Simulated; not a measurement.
RbHO in space group P2_1/m (No. 11; Rb on 2e, H on 2e, O on 2e), the unnamed program at the PBEsol level (PAW). The conduction-band minimum lies at Γ, with 1 equivalent valley. Second derivatives d²E/dk² of the lowest band at one valley (eV·Å²), along Cartesian directions:

```csv
direction,d²E/dk²
[100],17.64
[010],18.74
[001],18.22
[110],18.19
[101],17.08
[011],18.48
```

Problem. Find the principal effective masses, the density-of-states mass and the conductivity mass.

Solution. Off-diagonal terms follow from H_xy = H[110] − (H_xx + H_yy)/2, and m*/mₑ = 7.620 eV·Å² over each eigenvalue: 0.40, 0.41, 0.45. One valley's DOS mass (m₁m₂m₃)^(1/3) = 0.42, conductivity mass 3/(Σ 1/mᵢ) = 0.42 mₑ.

Problem. What effective density of states Nc follows at 300 K for parabolic valleys?

Solution. Nc = 2.509e19 × 1 × (0.42)^(3/2) ≈ 6.8e18 cm⁻³.

The first step of the workflow began from a Materials Project structure, measured or hypothetical; the Crystallography Open Database copy checked does not list it. Its standing as an ambient phase is unchecked. The PBEsol relaxation kept the symmetry of its start; whether a distortion lowers the energy is not shown. Scalar-relativistic: spin–orbit coupling is off unless named, which matters more the heavier the elements.

Potentials: the later of the program's two PAW sets.

Edges and masses are those of Kohn–Sham bands, whose gap is no quasiparticle gap.
